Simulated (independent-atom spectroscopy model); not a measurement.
# Electron backscattering and penetration of CaMoO₄

Material: CaMoO₄, density 4.265 g/cm³ (from a cell in the Crystallography Open Database). Monte Carlo simulation with 6000 electron tracks, free-atom Dirac elastic cross sections and the Joy-Luo stopping power; no straggling, secondaries or channelling.

Beam tilt 0° from the normal.

```
beam (keV)  backscatter coefficient  mean exit energy / beam energy  depth holding 99 % of tracks (nm)  median deposition depth (nm)  radius holding 90 % of exits (nm)
         7                     0.25                            0.67                                370                           120                                200
        15                     0.25                            0.67                               1300                           420                                740
        20                     0.25                            0.67                               2100                           690                               1200
```

Run: 1.1 s of CPU time on 1 thread of Intel(R) Xeon(R) Processor @ 2.60GHz (shared host), peak memory 0.87 GiB.
